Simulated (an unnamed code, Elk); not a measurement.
**Core-level binding energy of N in TaN**

```
Ta N
1.0
    -4.40700    2.54438    2.88300
     4.40700   -2.54438    2.88300
     1.46900    2.54438   -2.88300
Ta N
4 4
Direct
  0.08333 0.41667 0.00000
  0.58333 0.91667 0.00000
  0.58333 0.41667 0.50000
  0.08333 0.91667 0.50000
  0.00000 0.00000 0.00000
  0.50000 0.50000 0.00000
  0.50000 0.00000 0.50000
  0.00000 0.50000 0.50000
```

The cell is entry 1538016 of the Crystallography Open Database, unrelaxed.

Level of theory: DFT with LDA, scalar-relativistic, in Elk 11.2.3 (with local patches); a Γ-centred 7×7×7 k mesh, Fermi–Dirac smearing of 0.027 eV, R·Kmax = 7, lmax = 8, sphere radii Ta 2.43, N 1.56 bohr, no spin polarisation. all-electron APW+lo with Dirac cores.

Spin–orbit coupling is left out of the bands (the Dirac cores keep it), which matters for the heavy atoms. Elk's basis wasn't converged run by run.

Part or all of an electron is taken from a core state of atom 5 (N) and put into the lowest empty bands, so the cell stays neutral. The hole repeats at 4.1 Å and is shared by both spins, which makes its energy higher than that of a spin-polarised hole, most of all for deep s shells.

PAW puts the pressure of this cell at -11.57 GPa.

```tsv
hole	ground-state level below the Fermi level (eV)	ΔE per electron (eV)	level below the new Fermi level (eV)	valence charge drawn into the sphere (e)
0.50 in 1s	374.42	388.76	402.81	0.581
1.00 in 1s	374.42	402.49	429.35	?
```

(1) Give the missing entry: row "1.00 in 1s", column "valence charge drawn into the sphere (e)".

(2) Which two entries should agree by Slater's transition-state argument, and do they?

(3) What does the unnamed code give on PAW files with a hole dataset, in the same cell and mesh (cutoff 420 eV, files made under PBE, valence without spin)?

(4) Replace the atom by O (the equivalent core). How alike is the screening?

Results:

(1) 1.160.

(2) The level at half a hole and the energy of the whole hole: 402.81 against 402.49 eV, a difference of 0.33 eV. The whole hole costs 28.1 eV more than the depth of the ground-state level.

(3) 1s 394.51 eV. The two programs treat the hole's spin and the core's relativity in different ways, so their absolute values needn't agree.

(4) The sphere gains 1.216 e over the ground state, against 1.160 e of valence charge with the whole hole.

Wall-clock times with 8 atoms in the input: unnamed code, 14 s, on 2 threads of Intel Xeon 6975P-C (Granite Rapids). The hosts were shared, so the times are rough. The unnamed code was a development build.
